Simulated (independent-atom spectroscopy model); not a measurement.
## X-ray reflectivity of ZnO / GaN

Simulated: specular X-ray reflectivity by Parratt recursion with Névot-Croce roughness and Henke factors; no beam divergence or background; θ is the grazing angle of incidence, not 2θ. Photon energy 8047.8 eV; layers from the top.

```tsv
layer	density (g/cm³)	thickness (nm)	roughness of its top (nm)
ZnO	4.9	2.98	0.69
GaN	6.15	substrate	0.24
```

```csv
θ (°),log₁₀ R
0.1,-0.01
0.15,-0.01
0.2,-0.01
0.25,-0.02
0.3,-0.04
0.35,-0.53
0.4,-1.18
0.45,-1.60
0.5,-1.94
0.55,-2.24
0.6,-2.52
0.65,-2.78
0.7,-3.01
0.75,-3.23
0.8,-3.40
0.85,-3.55
0.9,-3.66
0.95,-3.74
1,-3.80
1.05,-3.85
1.1,-3.90
1.15,-3.96
1.2,-4.01
1.25,-4.07
1.3,-4.14
1.35,-4.21
1.4,-4.29
1.45,-4.38
1.5,-4.47
1.55,-4.58
1.6,-4.69
1.65,-4.81
1.7,-4.94
1.75,-5.08
1.8,-5.24
1.85,-5.40
1.9,-5.58
1.95,-5.79
2,-6.01
2.05,-6.24
2.1,-6.49
2.15,-6.70
2.2,-6.83
2.25,-6.83
2.3,-6.76
2.35,-6.68
2.4,-6.61
2.45,-6.57
2.5,-6.54
2.55,-6.52
```

The reflectivity stays below one half from 0.35° on. Away from its ends the grid shows 1 minimum deeper than 0.02 in log₁₀ R, and log₁₀ R is -6.5 at 2.55°.
